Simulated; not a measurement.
Here is the system:

SbTePd:
```
CELL_PARAMETERS angstrom
      6.64093     0.00000     0.00000
      0.00000     6.64093     0.00000
      0.00000     0.00000     6.64093
ATOMIC_POSITIONS crystal
  Sb 0.62702 0.62702 0.62702
  Sb 0.87298 0.37298 0.12702
  Sb 0.12702 0.87298 0.37298
  Sb 0.37298 0.12702 0.87298
  Te 0.37392 0.37392 0.37392
  Te 0.12608 0.62608 0.87392
  Te 0.87392 0.12608 0.62608
  Te 0.62608 0.87392 0.12608
  Pd 0.00386 0.00386 0.00386
  Pd 0.49614 0.99614 0.50386
  Pd 0.50386 0.49614 0.99614
  Pd 0.99614 0.50386 0.49614
```

This is the PBE-relaxed structure.

Question: All from the unnamed program at the PBE level (PAW), unless another level is named. Predict the electronic character.

Answer: metallic (no gap).

Question: What about the formation energy from the elements (no fitted shifts)?

Answer: -0.36 eV/atom.

Question: What about the density of states at the Fermi level?

Answer: 0.47 states/eV per atom (mean over ±0.08 eV).

Space group P2_13. The workflow started from a Materials Project entry (that database holds measured and hypothetical structures alike); the Crystallography Open Database files this formula in space group No. 198, but the cells were not matched. Whether it is the stable phase at ambient conditions was not checked. The cell was relaxed with PBE under the symmetry of its start; its stability against distortions is not shown here. The run is not spin-polarised. The references are the lowest solids computed at this level, not always the standard phases. Spin–orbit coupling is left out wherever it is not named.

Potentials: the later of the program's two PAW sets.
